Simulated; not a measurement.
Relaxed CdI2 (CdI2 type):

```xyz
3
Lattice="4.2423 0.0000 0.0000 -2.1211 3.6739 0.0000 0.0000 0.0000 6.8253" Properties=species:S:1:pos:R:3 pbc="T T T"
Cd     0.0000     0.0000     0.0000
I      0.0000     2.4493     1.7302
I      2.1211     1.2246     5.0951
```

Two-dimensional scan of atom 2 (I, nearest neighbour Cd at 2.999 Å; its periodic images, 4.2 Å or more away, move with it): u runs along (1.000, 0.000, 0.000), v along (0.000, 1.000, 0.000) (Cartesian). Cell and other atoms are fixed.

Calculation: PBE-D3(BJ) (plane waves to 420 eV, PAW, scalar-relativistic). k mesh 7×7×4 (Γ-centred), Fermi-Dirac smearing 0.05 eV. Points where atoms come too close for the PAW data are left out (x in tables, blank in figures). Fu and Fv are the components of the force on the atom. CdI2 was relaxed with its symmetry unable to fall. Spin-orbit coupling is left out, though I is heavy. The PAW data are the program's earlier set.

```csv
Fv (eV/Å),u = -0.990,u = -0.660,u = -0.330,u = 0.000,u = 0.330,u = 0.660,u = 0.990
v = -0.990,1.67,2.94,___,4.59,___,2.94,1.67
v = -0.660,0.53,1.20,1.74,1.96,1.74,1.20,0.53
v = -0.330,-0.56,0.10,0.48,0.61,0.48,0.10,-0.56
v = 0.000,-1.78,-0.69,-0.15,0.00,-0.15,-0.69,-1.78
v = 0.330,___,-1.25,-0.50,-0.30,-0.50,-1.25,___
v = 0.660,-3.08,-1.40,-0.65,-0.45,-0.65,-1.40,-3.08
v = 0.990,x,-0.92,-0.58,-0.50,-0.58,-0.92,x
```

Question: Fill in the missing entries.

Answer: 
- v = -0.990, u = -0.330: 4.11
- v = -0.990, u = 0.330: 4.11
- v = 0.330, u = -0.990: -2.87
- v = 0.330, u = 0.990: -2.87

(A displaced cell: forces are minus the slopes of the energy, force constants its curvatures, and phonons follow from these.)
